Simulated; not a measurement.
**The Cs–Rh system**

Computed with DFT PBE, scalar-relativistic, plane waves, PAW. All cells share a 420 eV cutoff and Γ-centred k meshes spaced at most about 0.3 Å⁻¹ (about 0.25 or finer for metals, 2π included). No spin polarisation.

Formation energies are uncorrected and refer to the elements' standard structures at the same level.

All energies are static (0 K, no zero-point motion). Kohn–Sham gaps at this level usually fall short of measured ones.

Database cells and invented structures were relaxed alike (other known phases may be missing); the table has the lowest at each composition. The lowest database cells of Cs (-0.003) and Rh (-0.001) lie slightly below the reference, and the hull starts from those values.

| phase | lowest structure | reached from | V (Å³/atom) | ΔE_f (eV/atom) | above hull (eV/atom) | gap on mesh (eV) |
| --- | --- | --- | --- | --- | --- | --- |
| Cs3Rh | Fm-3m (No. 225) | anti-BiF3 (D0_3) type (Fm-3m) | 42.6 | 0.619 | 0.621 | 0.19 |
| Cs2Rh | P6/mmm (No. 191) | ThCu2 type (P6/mmm) | 37.3 | 0.877 | 0.879 | 0.00 |
| CsRh | P6_3/mmc (No. 194) | nickel arsenide type (P6_3/mmc) | 26.5 | 1.255 | 1.256 | 0.00 |
| CsRh2 | P4/nmm (No. 129) | Cu2Sb type (P4/nmm) | 35.6 | 0.425 | 0.426 | 0.00 |
| CsRh3 | Fm-3m (No. 225) | BiF3 (D0_3) type (Fm-3m) | 18.3 | 1.237 | 1.238 | 0.00 |
| CsRh4 | Im-3m (No. 229) | Hg4Pt type (Im-3m) | 20.1 | 1.878 | 1.879 | 0.00 |

No compound lies below the elements; the nearest is CsRh2 at 0.425 eV/atom.

CsRh2 in this cell would release 0.43 eV/atom by parting into 33.3 % Cs + 66.7 % Rh (shares of atoms). Cs3Rh in this cell would release 0.62 eV/atom by parting into 75.0 % Cs + 25.0 % Rh (shares of atoms). Cs2Rh in this cell would release 0.88 eV/atom by parting into 66.7 % Cs + 33.3 % Rh (shares of atoms). Some types were kept out of the candidates beforehand, so the set may lack a known form.
